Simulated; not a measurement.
Si3Ge:
```cif
data_GeSi3
_chemical_formula_sum 'Si3 Ge1'
_space_group_name_H-M_alt 'P 1'
_space_group_IT_number 1
_cell_length_a 3.88113
_cell_length_b 3.88113
_cell_length_c 5.47823
_cell_angle_alpha 90.000
_cell_angle_beta 90.000
_cell_angle_gamma 90.000
loop_
_space_group_symop_operation_xyz
  'x, y, z'
loop_
_atom_site_label
_atom_site_type_symbol
_atom_site_fract_x
_atom_site_fract_y
_atom_site_fract_z
_atom_site_occupancy
Si1 Si 0.50000 0.00000 0.75517 1
Si2 Si 0.00000 0.00000 0.00000 1
Si3 Si 0.00000 0.50000 0.24483 1
Ge1 Ge 0.50000 0.50000 0.50000 1
```

Relaxed with PBEsol.

Decompose the optical modes at the zone centre into irreducible representations, and say which are infrared and Raman allowed.

Point group -42m: Γ_opt = A1 + 2B2 + 3E. Infrared: B2, E. Raman: A1, B2, E.

Assign frequencies (DFPT, plane-wave PAW PBEsol; without the LO–TO term).

E 114, B2 302, E 386, A1 399, B2 477, E 487 cm⁻¹.

Subscripts of B labels follow the axes of the standard setting.

Space group P-4m2. The start of the workflow was typed in or built on a structure type; neither database checked (COD, Materials Project) lists it. Its standing as an ambient phase is unchecked. The cell was relaxed with PBEsol under the symmetry of its start; of distortions, only those at the zone centre were tested.

Potentials: the earlier of the program's two PAW sets. The files were generated under PBE; for other functionals the program regenerates the frozen cores, and for LDA and PBEsol the local potential too.
